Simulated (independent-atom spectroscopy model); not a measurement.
**X-ray reflectivity of LiNbO₃ / SiC**

Calculated: specular X-ray reflectivity by Parratt recursion with Névot-Croce roughness and Henke factors; no beam divergence or background; θ is the grazing angle of incidence, not 2θ. Photon energy 17479.3 eV; layers from the top.

| layer | density (g/cm³) | thickness (nm) | roughness of its top (nm) |
| --- | --- | --- | --- |
| LiNbO₃ | 4.4 | 2.08 | 0.69 |
| SiC | 3.21 | substrate | 0.27 |

(θ (°), log₁₀ R): (0.100, -0.01), (0.150, -1.19), (0.200, -1.86), (0.250, -2.30), (0.300, -2.65), (0.350, -2.95), (0.400, -3.22), (0.450, -3.48), (0.500, -3.73), (0.550, -3.99), (0.600, -4.26), (0.650, -4.55), (0.700, -4.86), (0.750, -5.19), (0.800, -5.58), (0.850, -6.03), (0.900, -6.62), (0.950, -7.54), (1.000, -7.90), (1.050, -7.28), (1.100, -7.05), (1.150, -6.96), (1.200, -6.95), (1.250, -7.00), (1.300, -7.07), (1.350, -7.16), (1.400, -7.28), (1.450, -7.39), (1.500, -7.52), (1.550, -7.64), (1.600, -7.76), (1.650, -7.88), (1.700, -7.99), (1.750, -8.10), (1.800, -8.20), (1.850, -8.30), (1.900, -8.41), (1.950, -8.51), (2.000, -8.61), (2.050, -8.72)

The reflectivity stays below one half from 0.15° on. Away from its ends the grid shows 1 minimum deeper than 0.02 in log₁₀ R, and log₁₀ R is -8.7 at 2.05°.
